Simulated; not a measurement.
Crystals of one structure type (cubic perovskite) and one family of elements, relaxed and computed with an electronic-structure code at the PBE level (PAW).

| crystal | V (Å³/atom) | B₀ by P(V) fit (GPa) |
|---|---|---|
| CsPbCl3 | 37.69 | 21.8 |
| CsSnBr3 | 40.80 | ? |
| CsPbBr3 | 43.17 | 18.4 |
| CsSnI3 | 49.33 | 15.3 |

Question: Fit a straight line to ln B₀ against ln V and predict the withheld value.

Answer: Least squares on the 3 shown rows: ln B₀ = -1.32 × ln V + (7.876), with a scatter below 1 %, which says little with three points and two fitted parameters. For CsSnBr3 this gives 19.7. The run itself gave 19.2, close to the line; so few points can't tell whether the small difference means anything.

Not the usual ambient phase: CsPbCl3, cubic perovskite; CsPbBr3, cubic perovskite; CsSnI3, cubic perovskite. All cells were relaxed under the symmetry of their starts (and spin orders); stability against distortions was not tested throughout. Scalar-relativistic: spin–orbit coupling is off unless named, which matters more the heavier the elements.

Potentials: the later of the program's two PAW sets.
